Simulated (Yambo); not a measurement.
Yambo run on AlAs (wurtzite, space group P6_3mc, No. 186). The wavefunctions are PBE (stringent potentials; Quantum ESPRESSO, PseudoDojo norm-conserving, 104 Ry, no spin-orbit coupling) ones on a 3×3×2 mesh (26 occupied bands); a = 4.004 Å, b = 4.004 Å, c = 6.577 Å, α = 90.00°, β = 90.00°, γ = 120.00°.

Yambo input:

```
rim_cut
gw0
dyson
el_el_corr
HF_and_locXC
ppa
em1d
RandQpts= 1000000
RandGvec= 1 Ry
EXXRLvcs= 104 Ry
VXCRLvcs= 416 Ry
Chimod= "HARTREE"
% BndsRnXp
 9 | 404 |
%
NGsBlkXp= 15 Ry
% LongDrXp
 1.0 | 1.0 | 1.0 |
%
PPAPntXp= 27.2114 eV
% GbndRnge
 1 | 215 |
%
GTermKind= "BG"
DysSolver= "n"
ExtendOut
% QPkrange
 1 | 1 | 26 | 27 |
%
```

k points by index: 1 = Γ.

Table of the .qp output:

```
#    K-point    Band    Eo [eV]    E [eV]    E-Eo [eV]    Vxc [eV]    Vnlxc [eV]    Sc|Eo [eV]    Sc|E [eV]    dSc/dw|Eo [eV]    Re(Z)    Im(Z)
#
    1    26    0.000000    -0.715277    -0.715277    -13.15554    -15.13869    1.073021    1.267880    -7.412016    0.785922    -0.001526
    1    27    1.777188    1.808187    0.030999    -10.14381    -6.022336    -4.082407    -4.090479    -7.055687    0.794094    -0.001524
```
(The two width columns are left out.) Convergence of these settings isn't established.

Geometry relaxed with PBEsol.

This is not the ordinary phase of the substance; no match was found in the copy of COD used, and its stability was not checked.
